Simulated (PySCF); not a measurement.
A molecule, run as a closed-shell singlet (which need not be its ground state), has these computed properties:

- dipole moment (r2SCAN/def2-TZVPD, PySCF; gas phase, geometry B3LYP-D3(BJ)/def2-TZVP) = 5.67 D
- orbital gap (HF/def2-TZVPD, PySCF; gas phase, geometry B3LYP-D3(BJ)/def2-TZVP) = 6.62 eV
- dipole moment (HF/def2-TZVPD, PySCF; gas phase, geometry PBE0-D3(BJ)/def2-TZVP) = 7.48 D
- highest occupied level (HF/def2-TZVPD, PySCF; gas phase, geometry PBE0-D3(BJ)/def2-TZVP) = -8.16 eV
- mean static polarisability (HF/def2-TZVPD, PySCF; gas phase, geometry B3LYP-D3(BJ)/def2-TZVP) = 86.3 bohr³
- mean static polarisability (HF/def2-TZVPD, PySCF; gas phase, geometry PBE0-D3(BJ)/def2-TZVP) = 84.7 bohr³
- highest occupied level (ωB97X/def2-TZVPD, PySCF; gas phase, geometry PBE0-D3(BJ)/def2-TZVP) = -8.27 eV
- orbital gap (r2SCAN/def2-TZVPD, PySCF; gas phase, geometry B3LYP-D3(BJ)/def2-TZVP) = 0.48 eV
- orbital gap (PBE/def2-TZVPD, PySCF; gas phase, geometry B3LYP-D3(BJ)/def2-TZVP) = 0.25 eV

Identify it.
A. H3CdClOSi (SMILES [SiH3][O][Cd][Cl])
B. HCdCl (SMILES [Cl][CdH])
C. CdSe (SMILES [Se]=[Cd])
D. HFSe (SMILES F[SeH])

C, CdSe (SMILES [Se]=[Cd]). The others differ: HFSe (SMILES F[SeH]) has orbital gap 3.06 eV (r2SCAN/def2-TZVPD, PySCF) and dipole moment 1.72 D (r2SCAN/def2-TZVPD, PySCF); HCdCl (SMILES [Cl][CdH]) has dipole moment 2.54 D (HF/def2-TZVPD, PySCF; gas phase, geometry B3LYP-D3(BJ)/def2-TZVPD) and orbital gap 13.20 eV (HF/def2-TZVPD, PySCF; gas phase, geometry B3LYP-D3(BJ)/def2-TZVPD); H3CdClOSi (SMILES [SiH3][O][Cd][Cl]) has orbital gap 3.84 eV (PBE/def2-TZVPD, PySCF; gas phase, geometry PBE0-D3(BJ)/def2-SVP) and orbital gap 12.53 eV (HF/def2-TZVPD, PySCF; gas phase, geometry PBE0-D3(BJ)/def2-SVP).
